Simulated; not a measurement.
## Calculated with an electronic-structure code: La$_{2}$FeCo$_{2}$C, settings compared

The command:

```bash
dft run input.yaml --threads 1 --pin off --max-ram 2560MiB --backend cpu --events-out ev --progress --plain --runs-dir out
```

input.yaml:

```yaml
crystal:
  lattice:
    - [-2.05619, 3.005632, 4.467586]
    - [4.112381, 0.0, 0.0]
    - [2.05619, 3.005632, -4.467586]
  atoms:
    - { symbol: La, position: [0.18923, 0.68923, 0.81077] }
    - { symbol: La, position: [0.81077, 0.31077, 0.18923] }
    - { symbol: Co, position: [0.29332, 0.0, 0.29332] }
    - { symbol: Co, position: [0.70668, 0.0, 0.70668] }
    - { symbol: Fe, position: [0.5, 0.5, 0.5] }
    - { symbol: C, position: [0.0, 0.0, 0.0] }
  symmetry: { tolerance: 0.0003 }
kpoints:
  mp_grid: { grid: [5, 5, 5], shift: [0, 0, 0] }
magnetization:
  spin_polarized: false
scf:
  occupations: { method: fermi_dirac, width: 0.0199 }
hamiltonian:
  pseudopotentials: { kind: paw }
  xc: r2scan
basis:
  ecutwfc: 500
output:
  forces: true
  stress: true
  eigenvalues: true
relax:
  max_steps: 40
  cell: {}
```

Origin of the cell: a known structure type with other elements, at an estimated volume, so it need not be a known compound.

Output of this run (shortened):

```
SCF iter   1: F=—  HF=-27529.026704 eV  Δρ=3.76e-2  dr2=1.81e0  dr2_τ=2.13e-1
SCF iter   2: F=—  HF=-27529.425717 eV  Δρ=7.13e-2  dr2=4.50e0  dr2_τ=5.38e-2  defer=48  recentre
SCF iter   3: F=—  HF=-27529.179813 eV  Δρ=2.44e-2  dr2=9.44e-1  dr2_τ=6.83e-3  defer=48
SCF iter   4: F=—  HF=-27529.154277 eV  Δρ=2.31e-2  dr2=6.08e-1  dr2_τ=5.22e-3  defer=43
SCF iter   5: F=—  HF=-27529.125445 eV  Δρ=7.93e-3  dr2=3.85e-2  dr2_τ=1.07e-3  defer=43
[… 5 lines left out …]
SCF iter  11: F=—  HF=-27529.128313 eV  Δρ=1.41e-4  dr2=2.54e-5  dr2_τ=2.98e-7  defer=42
SCF iter  12: F=—  HF=-27529.128303 eV  Δρ=9.37e-5  dr2=7.99e-6  dr2_τ=9.94e-8  defer=42
SCF iter  13: F=—  HF=-27529.128303 eV  Δρ=3.05e-5  dr2=8.28e-7  dr2_τ=2.97e-8  defer=42
SCF iter  14: F=—  HF=-27529.128303 eV  Δρ=1.53e-5  dr2=2.62e-7  dr2_τ=3.00e-9  defer=42
SCF iter  15: F=-27529.128303 eV  HF=-27529.128303 eV  Δρ=6.38e-6  dr2=4.19e-8  dr2_τ=5.97e-10
relax step   1: F+E_penalty+E_count = -27529.128303 eV  Δ(F+E_penalty+E_count) = +0.000e0 eV  max|allowed force component| = 2.700e-1 eV/Å  Δτ_max = 0.0000 Å  P = -3.288 GPa  Ω = 110.441 Å³ […]
relax step   2: F+E_penalty+E_count = -27529.094985 eV  Δ(F+E_penalty+E_count) = +3.332e-2 eV  max|allowed force component| = 8.413e-1 eV/Å  Δτ_max = 0.1543 Å  P = -0.240 GPa  Ω = 106.740 Å³ […]
relax step   3: F+E_penalty+E_count = -27529.187288 eV  Δ(F+E_penalty+E_count) = -5.899e-2 eV  max|allowed force component| = 1.006e-1 eV/Å  Δτ_max = 0.0495 Å  P = -0.977 GPa  Ω = 107.880 Å³ […]
relax step   4: F+E_penalty+E_count = -27529.195477 eV  Δ(F+E_penalty+E_count) = -8.189e-3 eV  max|allowed force component| = 4.714e-2 eV/Å  Δτ_max = 0.0072 Å  P = -0.043 GPa  Ω = 107.167 Å³ […]
relax step   5: F+E_penalty+E_count = -27529.196274 eV  Δ(F+E_penalty+E_count) = -7.972e-4 eV  max|allowed force component| = 4.583e-2 eV/Å  Δτ_max = 0.0067 Å  P = -0.200 GPa  Ω = 107.480 Å³ […]
relax step   6: F+E_penalty+E_count = -27529.196646 eV  Δ(F+E_penalty+E_count) = -3.715e-4 eV  max|allowed force component| = 1.767e-2 eV/Å  Δτ_max = 0.0011 Å  P = +0.010 GPa  Ω = 107.269 Å³ […]
relax step   7: F+E_penalty+E_count = -27529.196652 eV  Δ(F+E_penalty+E_count) = -5.814e-6 eV  max|allowed force component| = 2.862e-3 eV/Å  Δτ_max = 0.0009 Å  P = +0.001 GPa  Ω = 107.290 Å³ […]
relax step   8: F+E_penalty+E_count = -27529.195321 eV  Δ(F+E_penalty+E_count) = +1.331e-3 eV  max|allowed force component| = 2.739e-3 eV/Å  Δτ_max = 0.0000 Å  P = -0.006 GPa  Ω = 107.290 Å³  stress off target by 1.70e-2 GPa […]
SCF 8 converged in 12 iterations: F = -27529.195321 eV  dr2 = 3.10e-11
basis re-selected at this cell: Δ(F+E_penalty+E_count) = +1.331e-3 eV, ΔP = -0.008 GPa vs the last step (what re-selecting the basis moved, of the pressure what is left beyond the Pulay corre […]
SCF converged after 12 iterations
Free energy (F): -27529.195321 eV
Harris-Foulkes:  -27529.195321 eV  (|F-HF|=2.18e-11)
Internal energy: -27529.183666 eV  (E = F + TS)
E sigma→0 (E₀):  -27529.189493 eV
Entropy (-TS):   -0.011655 eV (-1.943 meV/atom)
Fermi energy:    14.017683 eV
--- Per-component energies (eV) ---
  E_band       = -999.286356
  E_kinetic    = 1743.960932
  E_local      = -12334.626680  (includes V_loc(G=0)·N_el)
  E_nonlocal   = 1340.995254
  E_hartree    = 5336.372879
  E_xc         = -742.784603
  E_vxc        = -1018.507763  (∫ρ·V_xc dr)
  E_paw        = -15398.984940  (= ΣΔE_a)
  E_vpaw       = -1465.948459  (= ΣTr[D̂ρ^β])
  E_aug_tail   = 0.000331  (compensation charges beyond the density's cutoff)
  E_vtau       = 62.095020  (kinetic-family band-sum trace: ∫τ·v_τ [+ j·A + Jᵃ·Aᵃ] dr)
  E_ewald      = -7473.349201
  E_core_change = -0.767636  (= ΣΔE_core)
  E_smearing   = -0.011655  (= −TS)
  Σ components = -27529.195321   (vs F -27529.195321, Δ=0.00e0)
--- Forces (eV/Å), atoms counted from 1 ---
  atom   1  La    -0.000000     0.000000    -0.000136
  atom   2  La     0.000000     0.000000     0.000136
  atom   3  Co    -0.000000     0.002739     0.000000
  atom   4  Co     0.000000    -0.002739    -0.000000
  atom   5  Fe    -0.000000     0.000000     0.000000
  atom   6  C      0.000000    -0.000000    -0.000000
  max |Σ_I F_I| component: 4.34e-19 eV/Å
--- Stress (GPa, compression-positive) ---
       -0.016951       0.000000       0.000000
        0.000000      -0.001583      -0.000000
        0.000000      -0.000000      -0.000004
  P = ⅓ Tr σ = -0.0062 GPa (-0.062 kbar)
--- Relaxed structure (7 steps of the walk, 6 accepted, 1 SCFs on fresh bases) ---
  F+E_penalty+E_count = -27529.195321 eV   max|allowed force component| = 2.739e-3 eV/Å   (the final SCF, on the basis selected at the relaxed cell)
  cell:  # Å, volume = 107.2904 Å³
    - [-2.013893, 2.959586, 4.500215]
    - [4.027787, 0.0, -2.253e-7]
    - [2.013893, 2.959586, -4.500215]
  atoms:
    - { symbol: La, position: [0.193145, 0.693145, 0.806855] }
    - { symbol: La, position: [0.806855, 0.306855, 0.193145] }
    - { symbol: Co, position: [0.295436, 2.143e-19, 0.295436] }
    - { symbol: Co, position: [0.704564, 7.129e-19, 0.704564] }
    - { symbol: Fe, position: [0.5, 0.5, 0.5] }
    - { symbol: C, position: [-1.696e-19, -1.456e-19, 1.215e-19] }
```

The same input was run again with these changes:

1. `kpoints.mp_grid.grid` [5, 5, 5] → [6, 6, 6]; `scf.initial_density.chi_scale` default → 0.0
2. `accuracy` default → medium
3. `scf.initial_density.chi_scale` default → 0.3; `crystal.symmetry` { tolerance: 0.0003 } → { detect: false }
4. `scf.initial_density.chi_scale` default → 0.1; `magnetization` { spin_polarized: false } → { spin_polarized: true } (starts: ferro); `kpoints.mp_grid.shift` [0, 0, 0] → [0.5, 0.5, 0.5]; typed moments: La1 2, La2 2, Co3 2, Co4 3, Fe5 1, C6 2

| run | end | SCF iterations | volume (Å³/atom) | max force component (eV/Å) | gap on mesh (eV) | moment (μB) | ΔE(σ→0) (meV/atom) |
| --- | --- | --- | --- | --- | --- | --- | --- |
| base | converged | 98 | 17.88 | 0.003 | none | – | 0 |
| 1 | converged | 100 | 17.88 | 0.000 | none | – | -6.98 |
| 2 | converged | 98 | 17.88 | 0.003 | none | – | 0.00 |
| 3 | cut by time | 94 | – | – | – | – | – |
| 4 | cut by time | 40 | – | – | – | – | – |

Energies are compared only where functional, datasets, charge and starting cell are the same.

Caveats of the base run: no spin polarisation, so a magnetic state may lie lower; no spin-orbit coupling, though heavy elements are present; the k mesh is coarse if the cell is a metal; the relaxation held the start's symmetry, so the end may be a saddle point.

The base run ran for 4.4 min on 1 thread of Arm Neoverse V1 (shared host), peak memory 0.67 GiB, from the program's own first density.
